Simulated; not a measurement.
A starting guess for SiGe:

```yaml
crystal:
  lattice:
    - [3.61375, 0.00000, 0.00000]
    - [0.00000, 3.61375, 0.00000]
    - [0.00000, 0.00000, 6.36312]
  atoms:
    - { symbol: Ge, position: [0.00000, 0.50000, 0.00000] }
    - { symbol: Ge, position: [0.50000, 0.00000, 0.50000] }
    - { symbol: Si, position: [0.00000, 0.00000, 0.25000] }
    - { symbol: Si, position: [0.00000, 0.00000, 0.75000] }
```

### Question
What pressure does r²SCAN (plane waves, PAW) find here?

### Answer
2.0 GPa.

### Question
Cell and atoms are relaxed under the start's symmetry. What changes?

### Answer
The volume grows by 2.0 % and the energy changes by -9 meV/atom; space group P4_2/mmc. Structure at the end of this first relaxation, on a coarse k-mesh:
```yaml
crystal:
  lattice:
    - [3.59517, 0.00000, 0.00000]
    - [0.00000, 3.59517, 0.00000]
    - [0.00000, 0.00000, 6.55537]
  atoms:
    - { symbol: Ge, position: [0.00000, 0.50000, 0.00000] }
    - { symbol: Ge, position: [0.50000, 0.00000, 0.50000] }
    - { symbol: Si, position: [0.00000, 0.00000, 0.25000] }
    - { symbol: Si, position: [0.00000, 0.00000, 0.75000] }
```

The cell is a constructed one: a structure type filled with these elements; neither database checked (COD, Materials Project) lists it. Its standing as an ambient phase is unchecked. The cell was relaxed with r²SCAN under the symmetry of its start; whether a distortion lowers the energy is not shown.

Potentials: the later of the program's two PAW sets.
